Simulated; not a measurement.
**InPd: computed property card**

InPd:
```cif
data_InPd
_chemical_formula_sum 'In1 Pd1'
_space_group_name_H-M_alt 'P 1'
_space_group_IT_number 1
_cell_length_a 3.26693
_cell_length_b 3.26693
_cell_length_c 3.26693
_cell_angle_alpha 90.000
_cell_angle_beta 90.000
_cell_angle_gamma 90.000
loop_
_space_group_symop_operation_xyz
  'x, y, z'
loop_
_atom_site_label
_atom_site_type_symbol
_atom_site_fract_x
_atom_site_fract_y
_atom_site_fract_z
_atom_site_occupancy
In1 In 0.00000 0.00000 0.00000 1
Pd1 Pd 0.50000 0.50000 0.50000 1
```

Space group Pm-3m (No. 221), CsCl type; conventional cell a = b = c = 3.267 Å, α = β = γ = 90.00°.

Method: plane-wave PAW r²SCAN. The cell and atoms are relaxed at this level. Other levels are named where they apply.

Cell and energy:

```json
{
  "volume_per_atom": "17.43 Å³",
  "density": "10.54 g/cm³",
  "Formation energy from the elements (no fitted shifts)": "-0.57 eV/atom"
}
```

Electronic structure:

```json
{
 "electronic_character": "metallic (no gap)",
 "Density of states at the Fermi level": "0.31 states/eV per atom (mean over ±0.08 eV)",
 "Gap with spin–orbit coupling": "none (metallic)"
}
```

Mechanics:

```json
{
  "Bulk modulus (Birch–Murnaghan fit)": "132 GPa",
  "Pressure derivative B′": "5.6",
  "Elastic constants (relaxed ions, GPa)": "C11 = 156, C12 = 121, C44 = 55.6",
  "mechanical_stability": "stable (all eigenvalues of C positive)",
  "hill_bulk_and_shear_moduli": "132 and 34.9 GPa",
  "Young's modulus": "96.3 GPa",
  "Poisson's ratio": "0.38",
  "debye_temperature_from_the_elastic_constants": "236 K"
}
```

Phonons:

```json
{
 "highest_zone_centre_frequency": "139 cm⁻¹",
 "zone_centre_stability": "no imaginary mode at Γ"
}
```

Charges:

```json
{
  "bader_charges": "In +0.62, Pd -0.62 e"
}
```

The cell was relaxed with r²SCAN under the symmetry of its start. No spin polarisation was allowed. As this level gives no gap, shear constants depend on the k-mesh and smearing (Fermi–Dirac, 0.1 eV here). As this level gives no gap, phonon frequencies hold no LO–TO term and depend on the k-mesh and smearing (Fermi–Dirac, 0.1 eV here). The references are the lowest solids computed at this level, not always the standard phases. Spin–orbit coupling is left out wherever it is not named.

Potentials: the later of the program's two PAW sets.
